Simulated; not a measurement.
Task: TaS2 in space group P6_3/mmc (No. 194; Ta on 2a, S on 4f, Ta on 2b, S on 4f) is relaxed with LDA (plane waves, PAW). What lattice parameters of the conventional cell result?

Result: a = 3.283 Å, c = 22.796 Å.

Task: Give the free coordinates with the occupied sites.

Result: In one choice of origin and axes:

```csv
atom,site,symmetry,x,y,z
Ta,2a,-3m.,0.0000,0.0000,0.0000
S,4f,3m.,0.3333,0.6667,0.0675
Ta,2b,-6m2,0.0000,0.0000,0.2500
S,4f,3m.,0.6667,0.3333,0.1823
```

Task: Is it a metal or does it have a gap at this level?

Result: No gap at this level.

The start of the workflow was typed in or built on a structure type; the Crystallography Open Database files this formula in space group No. 194, but the cells were not matched. It is not the phase usual at ambient conditions (space group No. 164). The LDA relaxation kept the symmetry of its start; its stability against distortions is not shown here. The run is not spin-polarised. A crystal of weakly bound layers computed without a dispersion correction: the cell and the soft elastic constants depend strongly on that. Scalar-relativistic: spin–orbit coupling is off unless named, which matters more the heavier the elements.

Potentials: the earlier of the program's two PAW sets. The files were generated under PBE; for other functionals the program regenerates the frozen cores, and for LDA and PBEsol the local potential too.
